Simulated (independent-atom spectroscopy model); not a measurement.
## X-ray reflectivity of Co / GaN

Simulated: specular X-ray reflectivity by Parratt recursion with Névot-Croce roughness and Henke factors; no beam divergence or background; θ is the grazing angle of incidence, not 2θ. Photon energy 8047.8 eV; layers from the top.

```csv
layer,density (g/cm³),thickness (nm),roughness of its top (nm)
Co,7.81,45.9,0.45
GaN,6.15,substrate,0.93
```

```
θ (°)  log₁₀ R
 0.07    -0.02
 0.09    -0.03
 0.11    -0.04
 0.13    -0.05
 0.15    -0.06
 0.17    -0.06
 0.19    -0.07
 0.21    -0.09
 0.23    -0.10
 0.25    -0.11
 0.27    -0.13
 0.29    -0.16
 0.31    -0.19
 0.33    -0.23
 0.35    -0.31
 0.37    -0.45
 0.39    -0.64
 0.41    -0.83
 0.43    -1.00
 0.45    -1.12
 0.47    -1.29
 0.49    -1.38
 0.51    -1.46
 0.53    -1.61
 0.55    -1.70
 0.57    -1.73
 0.59    -1.83
 0.61    -1.98
 0.63    -2.01
 0.65    -2.02
 0.67    -2.13
 0.69    -2.26
 0.71    -2.28
 0.73    -2.28
 0.75    -2.37
 0.77    -2.50
 0.79    -2.53
 0.81    -2.51
 0.83    -2.58
 0.85    -2.71
```

The reflectivity stays below one half from 0.35° on. Away from its ends the grid shows no minima deeper than 0.02 in log₁₀ R, and log₁₀ R is -2.7 at 0.85°.
